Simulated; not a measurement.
InPd:
Space group Pm-3m (No. 221); a = 3.247 Å, b = 3.247 Å, c = 3.247 Å, α = 90.00°, β = 90.00°, γ = 90.00°

```csv
atom,site,symmetry,x,y,z
In,1b,m-3m,0.5000,0.5000,0.5000
Pd,1a,m-3m,0.0000,0.0000,0.0000
```

This is the PBEsol-relaxed structure.

Problem. All from PBEsol (plane waves, PAW), unless another level is named. Predict the formation energy from the elements (no fitted shifts).

Solution. -529 meV/atom.

Problem. Next, the density of states at the Fermi level?

Solution. 0.35 states/eV per atom (mean over ±0.08 eV).

The cell was relaxed with PBEsol under the symmetry of its start. The run is not spin-polarised. The references are the lowest solids computed at this level, not always the standard phases. Scalar-relativistic: spin–orbit coupling is off unless named, which matters more the heavier the elements.

Potentials: the earlier of the program's two PAW sets. The files were generated under PBE; for other functionals the program regenerates the frozen cores, and for LDA and PBEsol the local potential too.
